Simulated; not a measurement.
As:
```
As
1.0
    3.62047     0.00000     0.00000
    0.00000     4.77248     0.00000
    0.00000     0.00000    31.00000
As
4
Direct
  0.00000   0.92525   0.53806
  0.50000   0.42525   0.46194
  0.50000   0.57475   0.53806
  0.00000   0.07475   0.46194
```
Free-standing layer in the xy plane with vacuum along z and no interaction between images.

Relaxed with r²SCAN+D4. Special points in fractions of this cell's reciprocal vectors: Γ (0.000, 0.000, 0.000); X (0.500, 0.000, 0.000); S (0.500, 0.500, 0.000); Y (0.000, 0.500, 0.000).

Problem. List the band energies nearest the valence-band maximum at these points for r²SCAN+D4 (plane waves, PAW).

Solution. In eV from the valence-band maximum; about four levels below and three above (degenerate sets whole), none deeper than 8.9 eV; points with the same levels are listed once.

```json
[
 {"k": "Γ", "below": "-2.78 -1.52 -1.14 0.00", "above": "1.09 2.47 2.91"},
 {"k": "X", "below": "-2.44 -2.44 -1.80 -1.80", "above": "1.56 1.56 2.28 2.28"},
 {"k": "S", "below": "-4.12 -4.12 -1.30 -1.30", "above": "2.91 2.91 4.56 4.56"},
 {"k": "Y", "below": "-1.84 -1.84 -0.71 -0.71", "above": "1.95 1.95 3.47 3.47"}
]
```

Space group Pmna (puckered, black-phosphorus type; centrosymmetric, so not polar). The layer was typed in or built on a layer type; whether it exists free-standing was not checked. Symmetry was held in the r²SCAN+D4 relaxation; its stability against distortions is not shown here. Scalar-relativistic: spin–orbit coupling is off unless named, which matters more the heavier the elements.

Potentials: the later of the program's two PAW sets.
